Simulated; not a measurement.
A relaxed cell of NiO (Fm-3m (No. 225)), relaxed on a k-mesh at least as fine as the one used below. Method: PBE (plane waves to 420 eV, PAW, scalar-relativistic). Γ-centred k-mesh 5×9×9 on the run's cell (coarser than for final values), Fermi–Dirac smearing 0.05 eV.

```xyz
4
Lattice="0.0000 4.2159 4.2159 2.1079 0.0000 2.1079 2.1079 2.1079 0.0000" Properties=species:S:1:pos:R:3 pbc="T T T"
O      0.0000     0.0000     0.0000
O      0.0000     2.1079     2.1079
Ni     2.1079     2.1079     2.1079
Ni     2.1079     4.2159     4.2159
```
Spin-polarised start, with parallel moments on Ni.

The atoms are displaced by (Å):

```
atom      ux      uy      uz
----  ------  ------  ------
O1    -0.020  -0.141   0.101
O2    -0.012  -0.026  -0.045
Ni3   -0.007  -0.037   0.088
Ni4    0.050  -0.082   0.081
```

Question: What forces (eV/Å) and pressure result?

Answer: 
```csv
atom,Fx,Fy,Fz
O1,0.22,0.22,-0.04
O2,0.17,-0.09,0.65
Ni3,0.15,-0.33,-0.68
Ni4,-0.54,0.20,0.08
```

Pressure -1.7 GPa.

Spin state reached: ferromagnetic (net 0.90 μB/atom), from parallel starting moments; other spin orders were not run from this start. Real NiO is an antiferromagnetic insulator. No Hubbard U is applied. A magnetic insulating state can be missed without it.

The run that gave the undisplaced cell could not lose the symmetry of its start.
